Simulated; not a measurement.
The relaxed structure here is a generated cell of WSe2: the first start was made by a random draw of sites in a space group, and the end was not matched to a known phase here, so it may be hypothetical. Known forms of WSe2 include space group No. 194.

The end point of a relaxation of WSe2. Space group P4₂/nmc (No. 137). Method: r2SCAN (plane waves to 500 eV, PAW, scalar-relativistic).

```xyz
6
Lattice="4.4248 0.0000 0.0000 0.0000 4.4248 0.0000 0.0000 0.0000 6.2890" Properties=species:S:1:pos:R:3 pbc="T T T"
Se     2.2124     0.0000     4.5892
Se     2.2124     0.0000     1.4447
Se     0.0000     2.2124     4.8442
Se     0.0000     2.2124     1.6998
W      0.0000     0.0000     3.1445
W      2.2124     2.2124     0.0000
```

| Property | Result |
|---|---|
| Volume per atom | 20.52 Å³ |
| Density | 9.22 g/cm³ |
| Band gap | zero (metallic) |
| Density of states at the Fermi level | about 0.18 states/eV/atom (0.05 eV Fermi–Dirac broadening, 11×11×8 k-mesh) |
| Magnetic moment | net 0.63 μB/atom, ferromagnetic |
| Shortest distances | Se–W 2.64 Å; Se–Se 3.14 Å |
| k-mesh | 11×11×8 |

Spin state reached: ferromagnetic (net 0.63 μB/atom); other spin orders were not run from this start.

The run could not lose the symmetry of its start, so the end can be a saddle point.
